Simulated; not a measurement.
**Sb2Se3: gradients before and after relaxing the atoms**

Start: a structure deposited in the COD, atoms as given.

```yaml
crystal:
  lattice:
    - [11.68000, 0.00000, 0.00000]
    - [0.00000, 3.98000, 0.00000]
    - [0.00000, 0.00000, 11.58000]
  atoms:
    - { symbol: Sb, position: [0.03050, 0.25000, 0.32800] }
    - { symbol: Sb, position: [0.46950, 0.75000, 0.82800] }
    - { symbol: Sb, position: [0.53050, 0.25000, 0.17200] }
    - { symbol: Sb, position: [0.96950, 0.75000, 0.67200] }
    - { symbol: Sb, position: [0.35220, 0.25000, 0.53970] }
    - { symbol: Sb, position: [0.14780, 0.75000, 0.03970] }
    - { symbol: Sb, position: [0.85220, 0.25000, 0.96030] }
    - { symbol: Sb, position: [0.64780, 0.75000, 0.46030] }
    - { symbol: Se, position: [0.21320, 0.25000, 0.19350] }
    - { symbol: Se, position: [0.28680, 0.75000, 0.69350] }
    - { symbol: Se, position: [0.71320, 0.25000, 0.30650] }
    - { symbol: Se, position: [0.78680, 0.75000, 0.80650] }
    - { symbol: Se, position: [0.86980, 0.25000, 0.55660] }
    - { symbol: Se, position: [0.63020, 0.75000, 0.05660] }
    - { symbol: Se, position: [0.36980, 0.25000, 0.94340] }
    - { symbol: Se, position: [0.13020, 0.75000, 0.44340] }
    - { symbol: Se, position: [0.05340, 0.25000, 0.87320] }
    - { symbol: Se, position: [0.44660, 0.75000, 0.37320] }
    - { symbol: Se, position: [0.55340, 0.25000, 0.62680] }
    - { symbol: Se, position: [0.94660, 0.75000, 0.12680] }
```

Atom numbers follow the list; atoms alike are taken as one site, whose name carries the number of the first.

The numbers come from a DFT calculation (PBE, plane waves and PAW, scalar-relativistic, 420 eV cutoff, Γ-centred 3×7×3 k-points, Fermi–Dirac smearing 0.02 eV).

The largest force at the start is 0.59 eV/Å. Relaxing the ions at fixed cell moves them by 0.075 Å at most (atom 4, Sb) and 0.051 Å rms. End positions:

```
CELL_PARAMETERS angstrom
11.68000 0.00000 0.00000
0.00000 3.98000 0.00000
0.00000 0.00000 11.58000
ATOMIC_POSITIONS crystal
Sb 0.02411 0.25000 0.32809
Sb 0.47589 0.75000 0.82809
Sb 0.52411 0.25000 0.17191
Sb 0.97589 0.75000 0.67191
Sb 0.35041 0.25000 0.53893
Sb 0.14959 0.75000 0.03893
Sb 0.85041 0.25000 0.96107
Sb 0.64959 0.75000 0.46107
Se 0.21585 0.25000 0.19571
Se 0.28415 0.75000 0.69571
Se 0.71585 0.25000 0.30429
Se 0.78415 0.75000 0.80429
Se 0.87139 0.25000 0.55343
Se 0.62861 0.75000 0.05343
Se 0.37139 0.25000 0.94657
Se 0.12861 0.75000 0.44657
Se 0.05633 0.25000 0.86904
Se 0.44367 0.75000 0.36904
Se 0.55633 0.25000 0.63096
Se 0.94367 0.75000 0.13096
```

```json
{"site": "Sb1", "atom": "1", "moved (Å)": "0.075", "first shell before": "3 Se at 2.64–2.66 Å; also 3 Se at 3.22–3.25 Å", "first shell after": "3 Se at 2.71 Å; also 3 Se at 3.16–3.17 Å", "V_zz before (10²¹ V/m²)": "-13.34", "η before": "0.36"}
{"site": "Sb5", "atom": "5", "moved (Å)": "0.023", "first shell before": "3 Se at 2.56–2.78 Å; also 4 Se at 2.98–3.45 Å", "first shell after": "3 Se at 2.63–2.80 Å; also 4 Se at 3.00–3.44 Å", "V_zz before (10²¹ V/m²)": "-18.51", "η before": "0.00"}
{"site": "Se9", "atom": "9", "moved (Å)": "0.040", "first shell before": "3 Sb at 2.64–2.78 Å", "first shell after": "3 Sb at 2.71–2.80 Å", "V_zz before (10²¹ V/m²)": "9.06", "η before": "0.75"}
{"site": "Se13", "atom": "13", "moved (Å)": "0.041", "first shell before": "2 Sb at 2.66 Å, angle 97°; also 1 Sb at 3.25 Å", "first shell after": "2 Sb at 2.71 Å, angle 95°; also 1 Sb at 3.16 Å", "V_zz before (10²¹ V/m²)": "-28.6", "η before": "0.28"}
{"site": "Se17", "atom": "17", "moved (Å)": "0.059", "first shell before": "1 Sb at 2.56 Å; also 2 Sb at 2.98 Å", "first shell after": "1 Sb at 2.63 Å; also 4 Sb at 3.00–3.17 Å", "V_zz before (10²¹ V/m²)": "16.34", "η before": "0.79"}
```

Task: What are V_zz and η after the relaxation?

Result: 

```
site  atom  V_zz after  η after  change of V_zz
 Sb1     1      -10.06     0.49           +3.28
 Sb5     5      -13.73     0.00           +4.78
 Se9     9        7.15     0.64           -1.91
Se13    13       -26.0     0.14           +2.66
Se17    17       15.04     0.91           -1.30
```

The largest change of V_zz is on Sb5, from -18.51 to -13.73. In per cent, |V_zz| changes by -26 to -25 on Sb, -21 to -8 on Se (all sites that start above 0.5).

Without spin–orbit coupling (the program notes it for Sb) the gradients can shift by some per cent, and by up to a factor of two, as the program warns. With these PAW files V_zz is typically within 2 to 3 % of all-electron values, but misses above 10 % occur on Sb.
Before: At this cell the principal stresses reach 5 GPa in size with PBE, which can matter for small gradients.

Timing: of two timed runs behind this (inputs of 20 atoms), the shorter needed 2.1 min of wall time and the longer 7.1 min, on 2 threads of Intel Xeon at 2.5 GHz (Skylake/Cascade Lake). Launch command: `dft run input.yaml --threads 2 --pin off --max-ram 5120MiB --backend cpu --events-out ev --progress --plain --runs-dir out`. The hosts were shared, and the program was a development build.
